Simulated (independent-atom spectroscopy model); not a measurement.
# Microprobe k-ratios of LaCBr

Material: LaCBr, density 4.889 g/cm³ (from a DFT-relaxed cell). Simulated microprobe data: single-scattering Monte Carlo (8000 tracks, Dirac elastic cross sections, Joy-Luo stopping), k-ratios against notional pure-element standards, absorption on the way out, no fluorescence or Coster-Kronig feeding. H to Be give no line. Absorption of lines under 1 keV comes from tables that are poor there, so their k-ratios are uncertain by tens of per cent; lines near an edge of the matrix are ill-defined too.

Beam 10 keV at normal incidence, take-off angle 40°.

| line | mass share (%) | k-ratio | k / mass fraction | escaping fraction | mean depth (nm) |
| --- | --- | --- | --- | --- | --- |
| La Lα | 60.2 | 0.548 | 0.91 | 0.97 | 130 |
| C Kα | 5.2 | 0.0243 | 0.47 | 0.20 | 210 |
| Br Lα | 34.6 | 0.270 | 0.78 | 0.65 | 190 |

Run: 0.52 s of CPU time on 1 thread of Intel(R) Xeon(R) Processor @ 2.60GHz (shared host), peak memory 0.87 GiB. The time includes the standards where they had not yet been cached.
